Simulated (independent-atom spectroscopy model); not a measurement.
Model calculation of the refractive index n = 1 − δ + i β from Henke atomic scattering factors, independent atoms; the tables cover 30 eV to 30 keV.

The intended calculation: Pr₅NiPb₃, density 8.6 g/cm³, photon energy 6930.3 eV.

Question: This was typed. What does the program do?

```yaml
formula: Pr5NiPb3
density: 8.6   # g/cm3
photon_energy: 6.9303   # eV
```

Answer: It refuses the input: photon energy outside the tables. The energy was typed in keV where eV is read. The sound input gives δ = 2.804e-05 and β = 5.373e-06.
